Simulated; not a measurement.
Input and command of a plane-wave DFT calculation:

```yaml
crystal:
  lattice:
    - [0.0, 2.967667, 2.967667]
    - [2.967667, 0.0, 2.967667]
    - [2.967667, 2.967667, 0.0]
  atoms:
    - { symbol: Te, position: [0.5, 0.5, 0.5] }
    - { symbol: As, position: [0.0, 0.0, 0.0] }
basis:
  ecutwfc: 420
kpoints:
  mp_grid: { grid: [12, 12, 12] }
hamiltonian:
  xc: pbesol
scf:
  occupations: { method: gaussian, width: 0.1 }
output:
  forces: true
  stress: true
  eigenvalues: true
  populations: true
magnetization:
  noncollinear: true
  spin_orbit: true
```

```bash
dft run input.yaml --threads 1 --pin off --max-ram 2560MiB --backend cpu --events-out ev --progress --plain --runs-dir out
```

Processor: Arm Neoverse V2, 1 thread, on a host shared with other jobs.

Question: Estimate time, memory and problem size.

Answer: About 25 s on 1 thread of Arm Neoverse V2, on a shared host, peak memory 0.58 GiB. It solves 40 bands at 72 k points (the mesh reduced by symmetry) with about 965 plane waves, in 8 SCF iterations.
